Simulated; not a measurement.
Y (hcp (Mg type), space group No. 194) at seven volumes, r²SCAN (plane waves, PAW), shape and atoms relaxed at each. One row is withheld.

```
V (Å³/atom)  P (GPa)
-----------  -------
30.709          4.44
31.721             ?
32.733          1.31
33.746          0.00
34.758         -1.17
35.771         -2.22
36.783         -3.15
```

**Question.** Fit the shown pressures and predict the withheld one.

**Answer.** Third-order Birch–Murnaghan: P = (3/2)B₀(x^(7/2) − x^(5/2))[1 + (3/4)(B′ − 4)(x − 1)] with x = (V₀/V)^(2/3). Least squares on the six rows gives V₀ = 33.745 Å³/atom, B₀ = 41.36 GPa, B′ = 2.82. At V = 31.721, x = 1.0421 and P = 2.79 GPa. The run itself gave 2.78 GPa.

Space group P6_3/mmc (hcp (Mg type)). The r²SCAN relaxation kept the symmetry of its start. Magnetic state: ferromagnetic, chosen from 5 collinear starts compared on coarse meshes (ties went to the first, and starts can fall back to one state), not a proven ground state. Real yttrium is a paramagnet without magnetic order: the ferromagnetism is an error of r²SCAN, and the pressures here belong to that magnetic state. Other orbital occupations within this spin state were not tried.

Potentials: the earlier of the program's two PAW sets. The files were generated under PBE; for other functionals the program regenerates the frozen cores, and for LDA and PBEsol the local potential too.
